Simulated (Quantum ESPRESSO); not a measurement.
```
MoSe2
1.0
    3.28337     0.00000     0.00000
   -1.64169     2.84348     0.00000
    0.00000     0.00000    16.30000
Se Mo
2 1
Direct
  0.33333   0.66667   0.89724
  0.33333   0.66667   0.10276
  0.66667   0.33333   0.00000
```

The layer was cut from Materials Project entry mp-1634 and relaxed with PBE+D3(BJ) in a cell 16.3 Å high, with the Coulomb interaction truncated along z.

### Question
What does norm-conserving PBE (stringent potentials; Quantum ESPRESSO, 104 Ry, scalar-relativistic) give for the electronic structure near the Fermi level?

### Answer
The PBE gap is direct, 1.55 eV at K. The valence-band maximum lies 5.26 eV below the vacuum level. Spin-orbit splittings are left out.
